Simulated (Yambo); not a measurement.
Absorption of a free-standing BN monolayer (symmetry P-6m2, slab cell 13.0 Å high) with and without the electron-hole interaction (Yambo, PBE bands; 30×30×1 mesh, 2 valence and 3 conduction bands, static screening with 17 bands and a 4 Ry block, scissor 2.56 eV, Tamm-Dancoff, stochastic integration of W near q = 0; field along x).

```csv
E (eV),"Im α, BSE (Å)","Im α, independent quasiparticles (Å)"
4.20,0.16,0.01
4.30,0.19,0.01
4.40,0.24,0.01
4.50,0.31,0.01
4.60,0.42,0.01
4.70,0.60,0.01
4.80,0.92,0.02
4.90,1.59,0.02
5.00,3.29,0.02
5.10,8.44,0.02
5.20,13.5,0.02
5.30,5.82,0.02
5.40,2.49,0.02
5.50,1.36,0.02
5.60,0.91,0.03
5.70,0.75,0.03
5.80,0.81,0.03
5.90,1.23,0.03
6.00,2.70,0.04
6.10,3.09,0.04
6.20,1.48,0.05
6.30,1.16,0.05
6.40,0.78,0.06
6.50,0.53,0.07
6.60,0.42,0.08
6.70,0.33,0.10
6.80,0.24,0.12
6.90,0.22,0.16
7.00,0.26,0.22
7.10,0.28,0.34
7.20,0.20,0.62
7.30,0.16,1.19
7.40,0.14,1.49
7.50,0.17,1.56
7.60,0.26,2.15
7.70,0.21,2.06
7.80,0.18,1.72
7.90,0.16,1.99
8.00,0.17,3.42
8.10,0.15,3.00
8.20,0.15,3.02
8.30,0.15,3.45
8.40,0.16,3.03
8.50,0.13,2.77
8.60,0.10,2.38
8.70,0.11,2.04
8.80,0.12,1.61
8.90,0.10,1.30
9.00,0.09,1.12
9.10,0.11,1.41
9.20,0.10,1.09
9.30,0.12,1.01
9.40,0.08,1.08
9.50,0.07,0.87
9.60,0.07,0.72
9.70,0.09,0.60
9.80,0.10,0.52
9.90,0.09,0.52
10.00,0.08,0.73
10.10,0.08,0.59
10.20,0.08,0.53
10.30,0.08,0.43
10.40,0.09,0.42
10.50,0.12,0.37
10.60,0.15,0.35
10.70,0.15,0.33
10.80,0.10,0.28
10.90,0.08,0.28
11.00,0.07,0.40
11.10,0.07,0.38
```

The scissor comes from a G0W0 run whose convergence isn't established. Broadening 0.1 eV. The band window holds all transitions up to 12.5 eV. Fine structure above the onset can come from the mesh.

Geometry relaxed with PBE+D3(BJ); primitive cell a = b = 2.508 Å, c = 13.000 Å, α = β = 90.00°, γ = 120.00°.
